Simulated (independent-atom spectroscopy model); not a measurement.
Line intensities are computed for a thin foil, without absorption or detector efficiency. Only a fixed set of main lines is modelled (Kα, Kβ; from Sc Lℓ, Lη, Lα, Lβ1-4,6,15, Lγ1-3; from Gd Mα and Mβ, which are rough), and Siegbahn partners within 80 eV are merged at their weighted mean. Lines under 0.5 % are left out. Conditions: 300 keV beam, spectrum up to 20 keV.

Question: Which composition gives this spectrum?

```csv
energy (keV),relative intensity
0.957,5.2
0.984,2.2
1.098,100.0
1.125,45.6
1.193,5.6
1.686,0.71
1.922,18.2
1.996,7.8
2.068,1.2
9.243,98.2
10.263,13.8
14.933,11.1
16.734,1.8
```

In this model the signal per atom, relative to the largest, is 0.917 for the peak at 1.098, 1.00 for the peak at 1.922.

A. YGa₆
B. YGa
C. Y₅Ga₃
D. YGa₂

Answer: A. Assignments: 0.957 Ga Lℓ, 0.984 Ga Lη, 1.098 Ga Lα1,2, 1.125 Ga Lβ1, 1.193 Ga Lβ3,4, 1.686 Y Lℓ, 1.922 Y Lα1,2, 1.996 Y Lβ1, 2.068 Y Lβ3,4, 9.243 Ga Kα1,2, 10.263 Ga Kβ1,3, 14.933 Y Kα1,2, 16.734 Y Kβ1,3. Intensity over signal per atom gives Ga 100.0/0.917 ≈ 110, Y 18.2/1.00 ≈ 18, in the ratio 6 : 1.
